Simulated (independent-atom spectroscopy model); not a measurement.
Simulated: angle-resolved photoelectron peak ratio of a uniform film on a substrate, with effective attenuation lengths from TPP-2M inelastic mean free paths (nominal band gaps) corrected for elastic scattering by the single-scattering albedo, Dirac-Hartree-Slater cross sections, magic-angle geometry in the dipole approximation. Angles are from the surface normal. Film Al (2.51 g/cm³) on SiO₂ (2.2 g/cm³), photon energy 5414.7 eV, peaks Al 1s (film) and Si 1s (substrate).

Attenuation lengths: 6.92 nm for the film peak in the film, 6.49 nm for the substrate peak in the film and 8.08 nm in the substrate.

Q: The model is R = R∞·[1 − exp(−d/(L_f cos θ))]/exp(−d/(L_s cos θ)), with L_f and L_s the lengths of the film and substrate peaks in the film, and R∞ = 1.653 the ratio of the two bulk signals. How thick is the film?

```tsv
emission angle (°)	film/substrate ratio
0	55.3
10	58.5
20	69.9
30	97.1
40	167
45	247
```

A: d = 23 nm. At normal emission 1 − exp(−d/L_f) = 0.964 and exp(−d/L_s) = 0.0288, which gives R ≈ 55.3.
